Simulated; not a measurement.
The current through a thin insulator falls as exp(−2kd), with k the slowest decay constant of states in the gap.

sapphire serves as the reference. The Fermi level is put at mid-gap. Of the planes computed for each crystal, the one with the slowest decay is listed. Wanted: the thickness for 4 decades of attenuation, and how many decades a 1.0 nm film gains over the reference.

Computed with a plane-wave PAW program, with an older set of its potentials. plane, in the cell as filed, gap, decay constant k, slowest state: r²SCAN, complex band structure, on cells taken as filed or relaxed beforehand.

Not checked to be the ambient phase: BaTiO3 (R3m, hR5). Cells under pressure at the level used (negative: too large): sapphire −7 GPa. Spin–orbit coupling is left out unless named; no shift is given for BaTiO3 (R3m, hR5).

Working rules: decades per nm = 2k × 10 Å/ln 10 = 8.686 k; thickness = 4/(decades per nm); extra decades of a 1.0 nm film = 1.0 × (row − reference).

| crystal | plane, in the cell as filed | gap on the mesh (eV) | k at mid-gap (1/Å) | planes computed | slowest state | decades per nm | thickness (nm) | decades beyond the reference |
|---|---|---|---|---|---|---|---|---|
| BeO (wurtzite) | (100) | 8.51 | 0.497 | 1 | at Γ | 4.317 | 0.93 | 0.9 |
| sapphire (α-Al2O3), reference | (100) | 6.76 | 0.394 | 1 | at Γ | 3.422 | 1.17 | 0.0 |
| α-quartz SiO2 | (110) | 6.61 | 0.503 | 1 | at Γ | 2.403 | 1.66 | −1.0 |
| BaTiO3 (R3m, hR5) | (111) in hexagonal axes, not the pseudocubic (111) | 2.76 | 0.340 | 1 | off Γ | 2.953 | 1.35 | −0.5 |

Q: A slip was made in one value of «decades per nm» and carried on. Locate it and redo the row.

A: The row of α-quartz SiO2 shows 2.403. From its own inputs, decades per nm: 8.686 × 0.503 = 4.369. Carried on: thickness: 4/4.369 = 0.92 nm; decades beyond the reference: 1.0 × (4.369 − 3.422) = 0.9. The other rows agree with the rules.

With the correction: In order of decades per nm, highest first: α-quartz SiO2 (4.369 ± 0.26) ≈ BeO (4.317 ± 0.26), sapphire (3.422 ± 0.21), BaTiO3 (R3m, hR5) (2.953 ± 0.18). The ± follows from allowances picked for this note (decay constant k 6 %), carried to first order and added in quadrature; ≈ joins neighbours closer than their two ± added in quadrature. On this figure 2 of 3 candidates do clearly better than the reference.

The gaps are the functional's own, as a rule smaller than measured ones, and k shrinks with them; planes not computed could decay more slowly; interface matching and symmetry filtering by the electrodes are not included. Where several phases of a formula are at hand, those over 0.1 eV/atom above the lowest were not drawn (by r²SCAN where it compared them, else by the largest value; a layered or molecular lowest phase counts only with a dispersion term); other phases could lie lower still. Crystals of Pb, Bi, Tl or Hg, those whose gap spin–orbit coupling moves by over 0.3 eV, and those of Te, I or Sb with no such test at hand were not drawn. Values belong to the structures named, which need not be the stable ones; other polymorphs differ. The rows are a sample and no shortlist: familiar crystals first, some related and some not, whatever their agreement with measurement; tables with many equal figures were not kept. Limits of the draw: gap over 1 eV, no layered crystals, primitive or conventional cells alone; no unfamiliar magnets, and cubic perovskites only if shown or known to be stable. As a rule kept out of such tables: 4f compounds, open-shell compounds run without a Hubbard term, cells found unstable in the tests at hand, cells close to a higher symmetry, and runs set to a pressure or over 12 % in volume from the crystal's fullest run.
